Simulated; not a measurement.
TaO2:
```yaml
crystal:
  lattice:
    - [1.50272, 0.86760, 4.52194]
    - [-1.50272, 0.86760, 4.52194]
    - [0.00000, -1.73519, 4.52194]
  atoms:
    - { symbol: Ta, position: [0.00000, 0.00000, 0.00000] }
    - { symbol: O, position: [0.25275, 0.25275, 0.25275] }
    - { symbol: O, position: [0.74725, 0.74725, 0.74725] }
```

Relaxed with LDA.

Question: Decompose the optical modes at the zone centre into irreducible representations, and say which are infrared and Raman allowed.

Answer: Point group -3m: Γ_opt = A1g + A2u + Eg + Eu. Infrared: A2u, Eu. Raman: A1g, Eg.

Question: Assign frequencies (DFPT, DFT-LDA with PAW potentials).

Answer: Eu 329, Eg 381, A2u 538, A1g 601 cm⁻¹.

Space group R-3m. A made-up cell: these elements were put on the sites of a structure type; neither database checked (COD, Materials Project) lists it. Whether it is the stable phase at ambient conditions was not checked. The LDA relaxation kept the symmetry of its start; its stability against distortions is not shown here. No spin polarisation was allowed. A crystal of weakly bound layers computed without a dispersion correction: the cell and the soft elastic constants depend strongly on that. With an odd number of electrons in the cell and no spin polarisation, the count alone makes it a metal. As this level gives no gap, phonon frequencies hold no LO–TO term and depend on the k-mesh and smearing (Fermi–Dirac, 0.1 eV here). Scalar-relativistic: spin–orbit coupling is off unless named, which matters more the heavier the elements.

Potentials: the earlier of the program's two PAW sets. The files were generated under PBE; for other functionals the program regenerates the frozen cores, and for LDA and PBEsol the local potential too.
